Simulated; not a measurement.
Ti₂C in space group Fd-3m (No. 227; Ti on 32e, C on 16d) at seven volumes, r²SCAN in a plane-wave PAW code, atoms relaxed at each in a fixed cubic cell. One row is withheld.

```json
[
 {"V (Å³/atom)": "12.143", "P (GPa)": "17.00"},
 {"V (Å³/atom)": "12.543", "P (GPa)": "10.45"},
 {"V (Å³/atom)": "12.944", "P (GPa)": "4.82"},
 {"V (Å³/atom)": "13.344", "P (GPa)": "0.00"},
 {"V (Å³/atom)": "13.744", "P (GPa)": "-4.10"},
 {"V (Å³/atom)": "14.144", "P (GPa)": "?"},
 {"V (Å³/atom)": "14.545", "P (GPa)": "-10.55"}
]
```

### Question
Fit the shown pressures and predict the withheld one.

### Answer
P = (3/2)B₀(x^(7/2) − x^(5/2))[1 + (3/4)(B′ − 4)(x − 1)] with x = (V₀/V)^(2/3). Least squares on the six rows gives V₀ = 13.345 Å³/atom, B₀ = 147 GPa, B′ = 4.26. At V = 14.144, x = 0.9620 and P = -7.55 GPa. The run itself gave -7.59 GPa.

The first step of the workflow began from a Materials Project structure, measured or hypothetical; the Crystallography Open Database copy checked does not list it. Whether it is the stable phase at ambient conditions was not checked. The r²SCAN relaxation kept the symmetry of its start; of distortions, only those at the zone centre were tested. The run is not spin-polarised.

Potentials: the later of the program's two PAW sets.
